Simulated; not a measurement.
CdSe in space group P6_3mc (No. 186; Cd on 2a, Cd on 2b, Se on 2a, Se on 2b) at seven volumes, plane-wave PAW PBEsol, shape and atoms relaxed at each. One row is withheld.

| V (Å³/atom) | P (GPa) | gap on the k-mesh (eV) |
|---|---|---|
| 25.591 | 6.12 | 0.70 |
| 26.435 | ? | ? |
| 27.278 | 1.70 | 0.57 |
| 28.122 | 0.00 | 0.51 |
| 28.966 | -1.43 | 0.45 |
| 29.809 | -2.64 | 0.39 |
| 30.653 | -3.66 | 0.34 |

Fit the shown pressures and predict the withheld one.

Third-order Birch–Murnaghan: P = (3/2)B₀(x^(7/2) − x^(5/2))[1 + (3/4)(B′ − 4)(x − 1)] with x = (V₀/V)^(2/3). Least squares on the six rows gives V₀ = 28.122 Å³/atom, B₀ = 51.96 GPa, B′ = 4.69. At V = 26.435, x = 1.0421 and P = 3.72 GPa. The run itself gave 3.72 GPa.

Do the same for the gap.

A parabola in y = ln(V/V₀) gives E_g = 0.51 + (-2.0)y + (0)y² eV; at y = -0.0619 that is 0.63 eV. The run gave 0.63 eV.

A made-up cell: these elements were put on the sites of a structure type. Its sites differ from those of the usual phase in this space group: another stacking or structure type. The cell was relaxed with PBEsol under the symmetry of its start; its stability against distortions is not shown here. Spin–orbit coupling is left out wherever it is not named.

Potentials: the later of the program's two PAW sets.
